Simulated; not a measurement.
Input and command of a calculation (plane waves; scalar-relativistic PAW potentials unless the input names others):

```yaml
crystal:
  lattice:
    - [1.4122699173, 0.8153744169, 5.9393891094]
    - [-1.4122699173, 0.8153744169, 5.9393891094]
    - [0.0, -1.6307488338, 5.9393891094]
  atoms:
    - { symbol: Co, position: [0.5, 0.5, 0.5] }
    - { symbol: Pt, position: [0.0, 0.0, 0.0] }
    - { symbol: O, position: [0.8879088041, 0.8879088041, 0.8879088041] }
    - { symbol: O, position: [0.1120911959, 0.1120911959, 0.1120911959] }
basis:
  ecutwfc: 420
kpoints:
  mp_grid: { grid: [0, 18, 18] }
hamiltonian:
  xc: pbe
scf:
  occupations: { method: gaussian, width: 0.1 }
  max_iter: 60
output:
  forces: true
  eigenvalues: true
  stress: true
```

```bash
dft run input.yaml --threads 1 --pin off --max-ram 2560MiB --backend cpu --events-out ev --progress --plain --runs-dir out
```

Q: What is wrong with this input?

A: The program refuses it, because of a mesh with a zero (kpoints.mp_grid.grid: [18, 18, 18] → [0, 18, 18]). With the sound run's settings it is accepted.

Abridged log:
```
Error: invalid value for `kpoints.mp_grid.grid`: each dimension must be in 1..=255
```